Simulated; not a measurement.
SnGe$_{3}$ in space group P-4m2 (No. 115; Ge on 2g, Ge on 1a, Sn on 1c), DFT-PBEsol with PAW potentials, all energies at zero smearing, with the estimated change up to a 700 eV cutoff added, with one set of potentials and settings (totals compare only within such a set). Cell of 4 atoms (3 Ge, 1 Sn): -18710.165 eV.

```tsv
element	reference phase	E (eV/atom)
Ge	Fd-3m, 2 atoms in the cell	-4253.5039
Sn	I4_1/amd, 2 atoms in the cell	-5949.8528
```

Formation energy per atom, worked out: (-18710.165 − 3×(-4253.5039) − 1×(-5949.8528))/4 = 0.050 eV/atom (5 kJ per mol of atoms), at 0 K, without zero-point energy or fitted corrections.

The start of the workflow was typed in or built on a structure type; neither database checked (COD, Materials Project) lists it. Its standing as an ambient phase is unchecked. The cell was relaxed with PBEsol under the symmetry of its start; of distortions, only those at the zone centre were tested. The references are the lowest solids computed at this level, not always the standard phases. Scalar-relativistic: spin–orbit coupling is off unless named, which matters more the heavier the elements.

Potentials: the earlier of the program's two PAW sets. The files were generated under PBE; for other functionals the program regenerates the frozen cores, and for LDA and PBEsol the local potential too.
